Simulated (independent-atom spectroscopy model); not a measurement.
# X-ray reflectivity of TaN / SiC / MgF₂ / CuO / SrTiO₃

Simulated: specular X-ray reflectivity by Parratt recursion with Névot-Croce roughness and Henke factors; no beam divergence or background; θ is the grazing angle of incidence, not 2θ. Photon energy 17479.3 eV; layers from the top.

```csv
layer,density (g/cm³),thickness (nm),roughness of its top (nm)
TaN,14.06,11.7,0.74
SiC,3.18,9.84,0.39
MgF₂,3,24.2,0.91
CuO,5.53,12.9,0.34
SrTiO₃,5.12,substrate,0.64
```

(θ (°), log₁₀ R): (0.060, -0.02), (0.070, -0.02), (0.080, -0.03), (0.090, -0.03), (0.100, -0.04), (0.110, -0.04), (0.120, -0.05), (0.130, -0.05), (0.140, -0.06), (0.150, -0.07), (0.160, -0.08), (0.170, -0.10), (0.180, -0.11), (0.190, -0.13), (0.200, -0.15), (0.210, -0.20), (0.220, -0.26), (0.230, -0.32), (0.240, -0.43), (0.250, -0.65), (0.260, -0.99), (0.270, -1.26), (0.280, -1.78), (0.290, -2.26), (0.300, -1.60), (0.310, -1.48), (0.320, -1.52), (0.330, -1.46), (0.340, -1.40), (0.350, -1.45), (0.360, -1.63), (0.370, -1.88), (0.380, -2.04), (0.390, -2.15), (0.400, -2.57), (0.410, -4.39), (0.420, -3.09), (0.430, -2.86), (0.440, -2.89), (0.450, -2.52)

The reflectivity stays below one half from 0.23° on. Away from its ends the grid shows 4 minima deeper than 0.02 in log₁₀ R, and log₁₀ R is -2.5 at 0.45°. Above the critical angle this step would barely resolve the fastest fringes.
